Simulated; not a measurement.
Q: Each is relaxed and computed with plane-wave PAW LDA. Which is the only metal?
A. TaSi2, P6_222 (Si on 6j, Ta on 3d)
B. TaAgO3, R-3c (Ta on 6b, O on 18e, Ag on 6a)
C. SiC, wurtzite
D. Ba3CaTa2O9, P-3m1 (Pearson symbol hP15)

A: A, TaSi2, P6_222 (Si on 6j, Ta on 3d). TaSi2: metal; Ba3CaTa2O9: gap 3.30 eV (indirect); TaAgO3: gap 1.65 eV (indirect); SiC: gap 2.13 eV (indirect). Standing as an ambient phase not checked: Ba3CaTa2O9, P-3m1 (Pearson symbol hP15); TaAgO3, R-3c (Ta on 6b, O on 18e, Ag on 6a). All cells were relaxed under the symmetry of their starts (and spin orders); stability against distortions was not tested throughout. Rows with no word on spin ran without spin polarisation. Scalar-relativistic: spin–orbit coupling is off unless named, which matters more the heavier the elements.

Potentials: the later of the program's two PAW sets.
